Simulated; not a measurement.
A starting guess for SnRu3C:

```
CELL_PARAMETERS angstrom
      4.05270     0.00000     0.00000
      0.00000     4.05270     0.00000
      0.00000     0.00000     4.05270
ATOMIC_POSITIONS crystal
  Sn 0.00000 0.00000 0.00000
  Ru 0.00000 0.50000 0.50000
  Ru 0.50000 0.00000 0.50000
  Ru 0.50000 0.50000 0.00000
  C  0.50000 0.50000 0.50000
```

Question: What pressure does plane-wave PAW PBEsol find here?

Answer: -1.1 GPa.

Question: Cell and atoms are relaxed under the start's symmetry. What changes?

Answer: The volume shrinks by 0.4 % and the energy changes by 0 meV/atom; space group Pm-3m. Structure at the end of this first relaxation, on a coarse k-mesh:
```
CELL_PARAMETERS angstrom
      4.04711     0.00000     0.00000
      0.00000     4.04711     0.00000
      0.00000     0.00000     4.04711
ATOMIC_POSITIONS crystal
  Sn 0.00000 0.00000 0.00000
  Ru 0.00000 0.50000 0.50000
  Ru 0.50000 0.00000 0.50000
  Ru 0.50000 0.50000 0.00000
  C  0.50000 0.50000 0.50000
```

The start of the workflow was typed in or built on a structure type; neither database checked (COD, Materials Project) lists it. Whether it is the stable phase at ambient conditions was not checked. Symmetry was held in the PBEsol relaxation; whether a distortion lowers the energy is not shown. No spin polarisation was allowed. Scalar-relativistic: spin–orbit coupling is off unless named, which matters more the heavier the elements.

Potentials: the later of the program's two PAW sets.
